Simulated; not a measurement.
TiSi (Pnma), relaxed with PBEsol (plane waves, PAW): a = 6.454 Å, b = 3.621 Å, c = 4.964 Å, α = 90.00°, β = 90.00°, γ = 90.00°.

```
Item                  Result
--------------------  ------
ΔH_f (eV/atom)         -0.85
B₀ by P(V) fit (GPa)     155
```

**Question.** The same phase is relaxed and computed with r²SCAN in the same code. What are the cell and these values now?

**Answer.** a = 6.5038 Å, b = 3.6334 Å, c = 4.9894 Å, α = β = γ = 90.00°.

- ΔH_f (eV/atom) = -0.80
- B₀ by P(V) fit (GPa) = 154

Standing as an ambient phase not checked: TiSi, Pnma (Ti on 4c, Si on 4c). All cells were relaxed under the symmetry of their starts (and spin orders); stability against distortions was not tested throughout. Rows with no word on spin ran without spin polarisation.

Potentials: the later of the program's two PAW sets.

The program is a plane-wave DFT code.

Formation energies count from the lowest solids of the elements computed at the same level, not from gases.
